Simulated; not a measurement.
InPd (nearly CsCl type, P4/mmm) at seven volumes, the unnamed program at the r²SCAN level (PAW), shape and atoms relaxed at each. One row is withheld.

```json
[
 {"V (Å³/atom)": "15.899", "P (GPa)": "16.05"},
 {"V (Å³/atom)": "16.423", "P (GPa)": "?"},
 {"V (Å³/atom)": "16.947", "P (GPa)": "4.37"},
 {"V (Å³/atom)": "17.471", "P (GPa)": "0.00"},
 {"V (Å³/atom)": "17.996", "P (GPa)": "-3.59"},
 {"V (Å³/atom)": "18.520", "P (GPa)": "-6.50"},
 {"V (Å³/atom)": "19.044", "P (GPa)": "-8.80"}
]
```

Question: Fit the shown pressures and predict the withheld one.

Answer: P = (3/2)B₀(x^(7/2) − x^(5/2))[1 + (3/4)(B′ − 4)(x − 1)] with x = (V₀/V)^(2/3). Least squares on the six rows gives V₀ = 17.471 Å³/atom, B₀ = 131 GPa, B′ = 5.64. At V = 16.423, x = 1.0421 and P = 9.65 GPa. The run itself gave 9.66 GPa.

The cell lies within 0.08 Å of space group Pm-3m (CsCl type), so the lower symmetry may be a remainder of the relaxation. The r²SCAN relaxation kept the symmetry of its start. No spin polarisation was allowed.

Potentials: the earlier of the program's two PAW sets. The files were generated under PBE; for other functionals the program regenerates the frozen cores, and for LDA and PBEsol the local potential too.
